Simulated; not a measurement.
The elements of this relaxed trial crystal are hidden behind letters.

```
lattice vectors (Å)
   0.0000    4.2824    4.2824
   4.2824    0.0000    4.2824
   4.2824    4.2824    0.0000
fractional positions
X 0.0000 0.0000 0.0000
Z 0.5000 0.5000 0.5000
Q 0.2945 0.7055 0.2945
Q 0.2945 0.2945 0.7055
Q 0.7055 0.2945 0.2945
Q 0.7055 0.2945 0.7055
Q 0.2945 0.7055 0.7055
Q 0.7055 0.7055 0.2945
```

All numbers below come from an electronic-structure code, DFT PBE, scalar-relativistic, plane waves, PAW. The final run on the 8-atom cell used 420 eV, a Γ-centred 8×8×8 mesh, 0.10 eV smearing and collinear spin.

```
Space group                              : Fm-3m (No. 225)
Conventional cell                        : a = 8.565 Å
Volume per atom                          : 19.63 Å³
Density                                  : 3.48 g/cm³
Energy over the elements                 : +0.189 eV/atom
Gap on the 8×8×8 mesh of the 8-atom cell : 1.87 eV
Net moment per atom                      : 0.38 μB
```

Energies are uncorrected and count from the elements' standard states at the same level.

**Question.** X is an s-block element of period 6, Z is a d-block element of period 6 and Q is an s-block element of period 1. Which elements are they?

**Answer.** X = Ba, Z = Re, Q = H, so the formula is BaReH6. Density times volume gives a mean mass of 3.48 × 19.63/1.6605 = 41.1 u per atom, and this set has 41.2 u. Ba has 6 H at 2.52 Å; around Re lie 6 H at 1.76 Å; H has 1 Re at 1.76 Å, 4 H at 2.49 Å and 1 Ba at 2.52 Å. Other sets within the hints have nearly the same mass, so mass alone doesn't settle it; this one was computed.

These runs have no spin–orbit coupling, which can matter for Re. Kohn–Sham gaps at this level usually fall short of measured ones. Another magnetic order may lie lower. Symmetry constrained the relaxation, so the result can be a saddle point.

Wall times with 8 atoms in the input, where recorded: PBE single point (2 runs), 3.2 to 10 s each; PBE cell relaxation (2 runs), 26 s to 1.8 min each. They ran on one thread of Arm Neoverse N1. Launch command: `dft run input.yaml --threads 1 --pin off --max-ram 2560MiB --backend cpu --events-out ev --progress --plain --runs-dir out`. The times give a sense of scale, and aren't a controlled comparison. The hosts were shared, so the times are rough. The program was a development build.
